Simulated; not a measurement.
CdSiN2:
```
CELL_PARAMETERS angstrom
      1.44697     0.83541     5.46550
     -1.44697     0.83541     5.46550
      0.00000    -1.67082     5.46550
ATOMIC_POSITIONS crystal
  Cd 0.00000 0.00000 0.00000
  Si 0.50000 0.50000 0.50000
  N  0.77374 0.77374 0.77374
  N  0.22626 0.22626 0.22626
```

Relaxed with PBEsol.

Question: Which orbitals make up the states near the band edges in PBEsol in a plane-wave PAW code?

Answer: Top 1 eV of the valence band: N 2p 88 %. Bottom 1 eV of the conduction band: Cd 5s 38 %, N 2p 26 %, N 2s 17 %, Si 3p 7 %, outside the projected shells 8 %. Projections are on Löwdin-orthogonalised atomic valence shells; empty p or d shells of many metals are not among them.

Question: Tabulate the density of states.

Answer: States/eV per cell of 4 atoms, in 0.25 eV bins, energy from the valence-band maximum.

```csv
E (eV),total,N 2p,Cd 4d,Cd 5s
-7.87,5.27,0.26,4.85,0.04
-7.62,1.52,0.15,1.26,0.03
-7.37,1.56,0.38,0.86,0.04
-7.12,2.00,0.66,0.81,0.07
-6.87,1.72,0.64,0.58,0.12
-6.62,1.27,0.56,0.29,0.13
-6.37,1.36,0.65,0.24,0.14
-6.12,1.66,0.82,0.29,0.11
-5.87,1.66,0.86,0.25,0.09
-5.62,1.29,0.69,0.17,0.07
-5.37,1.00,0.54,0.13,0.05
-5.12,1.39,0.77,0.18,0.06
-4.87,1.36,0.79,0.14,0.06
-4.62,1.35,0.82,0.12,0.06
-4.37,1.20,0.75,0.09,0.05
-4.12,1.22,0.78,0.09,0.04
-3.87,1.40,0.93,0.09,0.04
-3.62,1.59,1.07,0.09,0.06
-3.37,1.95,1.33,0.10,0.11
-3.12,1.91,1.36,0.08,0.08
-2.87,1.76,1.28,0.07,0.06
-2.62,1.30,0.96,0.04,0.06
-2.37,1.64,1.22,0.06,0.09
-2.12,2.12,1.64,0.07,0.10
-1.87,1.91,1.52,0.06,0.07
-1.62,1.67,1.36,0.06,0.05
-1.37,1.94,1.63,0.07,0.05
-1.12,2.20,1.89,0.08,0.04
-0.87,2.41,2.12,0.08,0.03
-0.62,2.68,2.37,0.10,0.02
-0.37,1.07,0.94,0.06,0.01
-0.12,0.33,0.29,0.02,0.00
0.13,0.00,0.00,0.00,0.00
0.38,0.00,0.00,0.00,0.00
0.63,0.00,0.00,0.00,0.00
0.88,0.00,0.00,0.00,0.00
1.13,0.00,0.00,0.00,0.00
1.38,0.01,0.00,0.00,0.00
1.63,0.04,0.01,0.00,0.01
1.88,0.15,0.04,0.00,0.05
2.13,0.60,0.16,0.01,0.23
2.38,1.08,0.32,0.01,0.44
2.63,1.41,0.45,0.01,0.60
2.88,1.51,0.51,0.01,0.64
3.13,1.11,0.34,0.01,0.45
3.38,0.85,0.22,0.01,0.32
3.63,0.72,0.15,0.00,0.22
3.88,0.61,0.10,0.00,0.14
4.13,0.59,0.08,0.00,0.11
4.38,0.56,0.07,0.00,0.09
4.63,0.48,0.06,0.00,0.08
4.88,0.59,0.08,0.00,0.09
5.13,0.74,0.11,0.00,0.13
5.38,0.81,0.13,0.00,0.11
5.63,0.89,0.14,0.00,0.08
5.88,0.97,0.16,0.00,0.07
6.13,1.24,0.22,0.00,0.07
```

Space group R-3m. The start of the workflow was typed in or built on a structure type; neither database checked (COD, Materials Project) lists it. Its standing as an ambient phase is unchecked. The cell was relaxed with PBEsol under the symmetry of its start; of distortions, only those at the zone centre were tested. Scalar-relativistic: spin–orbit coupling is off unless named, which matters more the heavier the elements.

Potentials: the earlier of the program's two PAW sets. The files were generated under PBE; for other functionals the program regenerates the frozen cores, and for LDA and PBEsol the local potential too.
